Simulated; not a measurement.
A starting guess for GaGe16Si15:

```
CELL_PARAMETERS angstrom
      5.47000     7.73575     0.00000
     -5.47000     7.73575     0.00000
     -5.47000     0.00000     7.73575
ATOMIC_POSITIONS crystal
  Ga 0.00000 0.00000 0.75000
  Ge 0.00000 0.50000 0.25000
  Ge 0.50000 0.50000 0.75000
  Ge 0.50000 0.00000 0.25000
  Ge 0.50000 0.50000 0.00000
  Ge 0.25000 0.50000 0.00000
  Ge 0.25000 0.00000 0.50000
  Ge 0.75000 0.00000 0.00000
  Ge 0.75000 0.50000 0.50000
  Ge 0.25000 0.75000 0.25000
  Ge 0.25000 0.25000 0.75000
  Ge 0.75000 0.25000 0.25000
  Ge 0.75000 0.75000 0.75000
  Ge 0.50000 0.75000 0.00000
  Ge 0.50000 0.25000 0.50000
  Ge 0.00000 0.25000 0.00000
  Ge 0.00000 0.75000 0.50000
  Si 0.50000 0.00000 0.50000
  Si 0.00000 0.00000 0.00000
  Si 0.00000 0.50000 0.50000
  Si 0.25000 0.00000 0.75000
  Si 0.25000 0.50000 0.25000
  Si 0.75000 0.50000 0.75000
  Si 0.75000 0.00000 0.25000
  Si 0.75000 0.75000 0.00000
  Si 0.75000 0.25000 0.50000
  Si 0.25000 0.25000 0.00000
  Si 0.25000 0.75000 0.50000
  Si 0.50000 0.75000 0.25000
  Si 0.50000 0.25000 0.75000
  Si 0.00000 0.25000 0.25000
  Si 0.00000 0.75000 0.75000
```

What pressure and largest force component does PBE in a plane-wave PAW code find here?

6.6 GPa and 0.50 eV/Å.

Cell and atoms are relaxed under the start's symmetry. What changes?

The volume grows by 8.0 % and the energy changes by -33 meV/atom; space group Cm. Structure at the end of this first relaxation, on a 5×5×5 k-mesh:
```
CELL_PARAMETERS angstrom
      5.61348     7.93580    -0.00086
     -5.61348     7.93580     0.00086
     -5.61469     0.00000     7.93390
ATOMIC_POSITIONS crystal
  Ga 0.00083 0.99917 0.75093
  Ge 0.99955 0.49996 0.25036
  Ge 0.50010 0.49990 0.74523
  Ge 0.50004 0.00045 0.25036
  Ge 0.49901 0.50099 0.99923
  Ge 0.24394 0.49982 0.99876
  Ge 0.25227 0.99950 0.50167
  Ge 0.75151 0.00047 0.00131
  Ge 0.74907 0.50012 0.49831
  Ge 0.24844 0.75156 0.24916
  Ge 0.25097 0.24950 0.74970
  Ge 0.75379 0.24621 0.25516
  Ge 0.75050 0.74903 0.74970
  Ge 0.50018 0.75606 0.99876
  Ge 0.49988 0.25093 0.49831
  Ge 0.99953 0.24849 0.00131
  Ge 0.00050 0.74773 0.50167
  Si 0.50096 0.99999 0.50001
  Si 0.99962 0.00038 0.99855
  Si 0.00001 0.49904 0.50001
  Si 0.24808 0.00136 0.74920
  Si 0.24838 0.50093 0.24964
  Si 0.75064 0.49925 0.74932
  Si 0.75073 0.99866 0.25159
  Si 0.75156 0.75070 0.99994
  Si 0.75156 0.24844 0.50267
  Si 0.24930 0.24844 0.99994
  Si 0.24926 0.75074 0.49951
  Si 0.49907 0.75162 0.24964
  Si 0.50075 0.24936 0.74932
  Si 0.00134 0.24927 0.25159
  Si 0.99864 0.75192 0.74920
```

The start of the workflow was typed in or built on a structure type; neither database checked (COD, Materials Project) lists it. Whether it is the stable phase at ambient conditions was not checked. The PBE relaxation kept the symmetry of its start; its stability against distortions is not shown here.

Potentials: the later of the program's two PAW sets.
